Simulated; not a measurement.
Mg (hcp (Mg type), P6_3/mmc) at seven volumes, PBEsol in a plane-wave PAW code, shape and atoms relaxed at each. One row is withheld.

| V (Å³/atom) | P (GPa) |
|---|---|
| 20.468 | 4.24 |
| 21.142 | 2.61 |
| 21.817 | ? |
| 22.492 | 0.00 |
| 23.167 | -1.04 |
| 23.841 | -1.93 |
| 24.516 | -2.70 |

Q: Fit the shown pressures and predict the withheld one.

A: P = (3/2)B₀(x^(7/2) − x^(5/2))[1 + (3/4)(B′ − 4)(x − 1)] with x = (V₀/V)^(2/3). Least squares on the six rows gives V₀ = 22.492 Å³/atom, B₀ = 37.2 GPa, B′ = 4.00. At V = 21.817, x = 1.0205 and P = 1.20 GPa. The run itself gave 1.21 GPa.

Symmetry was held in the PBEsol relaxation; of distortions, only those at the zone centre were tested.

Potentials: the earlier of the program's two PAW sets. The files were generated under PBE; for other functionals the program regenerates the frozen cores, and for LDA and PBEsol the local potential too.
